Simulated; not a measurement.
SnO2 (rutile, space group No. 136) under volume change, r²SCAN in a plane-wave PAW code, shape and atoms relaxed at each volume.

```json
[
 {"V (Å³/atom)": "10.999", "E − E(relaxed) (meV/atom)": "75.1", "P (GPa)": "24.25", "gap on the k-mesh (eV)": "2.89"},
 {"V (Å³/atom)": "11.361", "E − E(relaxed) (meV/atom)": "31.3", "P (GPa)": "14.71", "gap on the k-mesh (eV)": "2.48"},
 {"V (Å³/atom)": "11.724", "E − E(relaxed) (meV/atom)": "?", "P (GPa)": "?", "gap on the k-mesh (eV)": "?"},
 {"V (Å³/atom)": "12.087", "E − E(relaxed) (meV/atom)": "0.0", "P (GPa)": "0.00", "gap on the k-mesh (eV)": "1.77"},
 {"V (Å³/atom)": "12.449", "E − E(relaxed) (meV/atom)": "6.5", "P (GPa)": "-5.55", "gap on the k-mesh (eV)": "1.46"},
 {"V (Å³/atom)": "12.812", "E − E(relaxed) (meV/atom)": "?", "P (GPa)": "?", "gap on the k-mesh (eV)": "?"},
 {"V (Å³/atom)": "13.174", "E − E(relaxed) (meV/atom)": "51.5", "P (GPa)": "-13.73", "gap on the k-mesh (eV)": "0.96"}
]
```

Some entries are withheld; supply them.


- 11.724, E − E(relaxed) (meV/atom): 7.3
- 11.724, P (GPa): 6.69
- 11.724, gap on the k-mesh (eV): 2.11
- 12.812, E − E(relaxed) (meV/atom): 24.4
- 12.812, P (GPa): -10.09
- 12.812, gap on the k-mesh (eV): 1.19

What does a third-order Birch–Murnaghan fit give for V₀, B₀ and B′?

V₀ = 12.09 Å³/atom, B₀ = 201 GPa, B′ = 5.3.

How does the gap respond to pressure near equilibrium?

dE_g/d ln V ≈ -10.6 eV, so dE_g/dP = −(dE_g/d ln V)/B₀ ≈ 53 meV/GPa (for the gap sampled on this mesh).

Space group P4_2/mnm (rutile). Symmetry was held in the r²SCAN relaxation. Scalar-relativistic: spin–orbit coupling is off unless named, which matters more the heavier the elements.

Potentials: the later of the program's two PAW sets.
